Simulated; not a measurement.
Zn$_{3}$N$_{2}$:
```
CELL_PARAMETERS angstrom
     -4.85803     4.85803     4.85803
      4.85803    -4.85803     4.85803
      4.85803     4.85803    -4.85803
ATOMIC_POSITIONS crystal
  Zn 0.27686 0.02491 0.04862
  Zn 0.72314 0.97509 0.95138
  Zn 0.47628 0.22824 0.45138
  Zn 0.52372 0.77176 0.54862
  Zn 0.22314 0.27176 0.74805
  Zn 0.77686 0.72824 0.25195
  Zn 0.02372 0.47509 0.75195
  Zn 0.97628 0.52491 0.24805
  Zn 0.04862 0.27686 0.02491
  Zn 0.95138 0.72314 0.97509
  Zn 0.45138 0.47628 0.22824
  Zn 0.54862 0.52372 0.77176
  Zn 0.74805 0.22314 0.27176
  Zn 0.25195 0.77686 0.72824
  Zn 0.75195 0.02372 0.47509
  Zn 0.24805 0.97628 0.52491
  Zn 0.02491 0.04862 0.27686
  Zn 0.97509 0.95138 0.72314
  Zn 0.22824 0.45138 0.47628
  Zn 0.77176 0.54862 0.52372
  Zn 0.27176 0.74805 0.22314
  Zn 0.72824 0.25195 0.77686
  Zn 0.47509 0.75195 0.02372
  Zn 0.52491 0.24805 0.97628
  N  0.72933 0.47933 0.25000
  N  0.27067 0.52067 0.75000
  N  0.77067 0.02067 0.75000
  N  0.22933 0.97933 0.25000
  N  0.25000 0.72933 0.47933
  N  0.75000 0.27067 0.52067
  N  0.75000 0.77067 0.02067
  N  0.25000 0.22933 0.97933
  N  0.47933 0.25000 0.72933
  N  0.52067 0.75000 0.27067
  N  0.02067 0.75000 0.77067
  N  0.97933 0.25000 0.22933
  N  0.50000 0.00000 0.00000
  N  0.50000 0.50000 0.50000
  N  0.00000 0.00000 0.50000
  N  0.00000 0.50000 0.00000
```

Relaxed with r²SCAN.

Q: Map the valence electron density (e/Å³), cut off at 2 on the plane through (0.223, 0.272, 0.748) spanned by u = [1, 1, 0] and v = [1, -1, 0] in lattice vectors, from DFT-r²SCAN with PAW potentials.

A: x is the fraction of u, y of v (the angle between them is 90°; rows are the nearest grid lines); atoms in the plane: Zn at (0.00, 0.00), Zn at (0.50, 0.50), Zn at (0.00, 0.80), Zn at (0.50, 0.30), N at (0.15, 0.90), N at (0.65, 0.40), N at (0.15, 0.40), N at (0.65, 0.90).
```
y \ x   0.000  0.100  0.175  0.275  0.375  0.450  0.550  0.625  0.725  0.825  0.900   1.00
------  -----  -----  -----  -----  -----  -----  -----  -----  -----  -----  -----  -----
1.00     2.00  0.357  0.244   2.00  0.202  0.052  0.056  0.220   2.00  0.233  0.341   2.00
0.925   0.307   1.78   2.00  0.158  0.052  0.103  0.420   2.00  0.689  0.061  0.081  0.307
0.850    1.08  0.852   1.00  0.181  0.068  0.078  0.238   1.05  0.459  0.081  0.142   1.08
0.775    2.00  0.282  0.289   2.00  0.302  0.052  0.044  0.242   2.00  0.329  0.296   2.00
0.700   0.185   1.43   1.05  0.527  0.115  0.068  0.240  0.702  0.548  0.109  0.069  0.185
0.625   0.163   1.77   1.24  0.140  0.048  0.084  0.841   2.00  0.459  0.105  0.060  0.163
0.550   0.040  0.139   2.00   2.00  0.157  0.562  0.573  0.251   2.00   2.00  0.138  0.040
0.450   0.112  0.648   1.04  0.170  0.093  0.580  0.688   1.06  0.393  0.109  0.065  0.112
0.375   0.177   1.75   2.00  0.157  0.058  0.175  0.516   2.00  0.684  0.063  0.060  0.177
0.300   0.040  0.132  0.842   1.02  0.192   2.00   2.00  0.228  0.893   1.02  0.110  0.040
0.225   0.060  0.224  0.879   1.02  0.108  0.189  0.332  0.553  0.982   1.11  0.112  0.060
0.150   0.205   2.00   2.00  0.129  0.048  0.082  0.862   2.00  0.429  0.065  0.052  0.205
0.0750  0.277  0.527  0.518   2.00  0.196  0.059  0.111  0.327   2.00  0.198  0.111  0.277
0.000    2.00  0.357  0.244   2.00  0.202  0.052  0.056  0.220   2.00  0.233  0.341   2.00
```

The density is the valence pseudo-density with augmentation charge, so density and ELF within about 1 Å of a nucleus are not all-electron values.

Space group Ia-3 (anti-bixbyite). The r²SCAN relaxation kept the symmetry of its start.

Potentials: the later of the program's two PAW sets.
